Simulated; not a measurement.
A starting guess for TaAs:

```yaml
crystal:
  lattice:
    - [3.18223, 0.00000, 0.00000]
    - [0.00000, 3.18223, 0.00000]
    - [0.00000, 0.00000, 3.18223]
  atoms:
    - { symbol: Ta, position: [0.00000, 0.00000, 0.00000] }
    - { symbol: As, position: [0.50000, 0.50000, 0.50000] }
```

What pressure does plane-wave PAW PBE find here?

5.7 GPa.

Cell and atoms are relaxed under the start's symmetry. What changes?

The volume grows by 3.0 % and the energy changes by -8 meV/atom; space group Pm-3m. Structure at the end of this first relaxation, on a coarse k-mesh:
```yaml
crystal:
  lattice:
    - [3.21411, 0.00000, 0.00000]
    - [0.00000, 3.21411, 0.00000]
    - [0.00000, 0.00000, 3.21411]
  atoms:
    - { symbol: Ta, position: [0.00000, 0.00000, 0.00000] }
    - { symbol: As, position: [0.50000, 0.50000, 0.50000] }
```

The cell is a constructed one: a structure type filled with these elements; neither database checked (COD, Materials Project) lists it. It is not the phase usual at ambient conditions (space group No. 109). The cell was relaxed with PBE under the symmetry of its start; whether a distortion lowers the energy is not shown. No spin polarisation was allowed. Scalar-relativistic: spin–orbit coupling is off unless named, which matters more the heavier the elements.

Potentials: the earlier of the program's two PAW sets.
